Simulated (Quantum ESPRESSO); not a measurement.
CsCdCl₃ (Pm-3m) under strain

```
CdCsCl3
1.0
    5.26440     0.00000     0.00000
    0.00000     5.26440     0.00000
    0.00000     0.00000     5.26440
Cs Cd Cl
1 1 3
Cartesian
  0.00000   0.00000   0.00000
  2.63220   2.63220   2.63220
  0.00000   2.63220   2.63220
  2.63220   0.00000   2.63220
  2.63220   2.63220   0.00000
```
The geometry is a computed Materials Project entry, not a measured one. It is CsCdCl3 in Pm-3m; whether this form has been observed was not checked. Stability against distortions was not tested.

Isotropic strain: all lattice vectors are scaled together, so the volume changes by about three times as much; fractional positions kept.

Method: field gradients by the PAW reconstruction of the field gradient on a scalar-relativistic PBE ground state (a modified build of Quantum ESPRESSO, JTH datasets), 25 Ha, k-mesh 4×4×4 through Γ. Values are those of the named site's first atom. Cores are frozen. Against all-electron runs on small test molecules, this scheme's |Vzz| missed by −3 to −9 % on Cl. Cs, Cd had no test against all-electron runs. Spin–orbit coupling is left out, a limit on Cs. The structure is static (0 K, no zero-point motion).

Unchanged cell: Vzz Cl (a.u.) = 1.430.

Question: How do these values move along the path (lattice scale factor: 0.98, 1.02)?

Answer: 
```csv
lattice scale factor,Vzz Cl (a.u.)
0.98,1.369
1,1.430
1.02,1.487
```
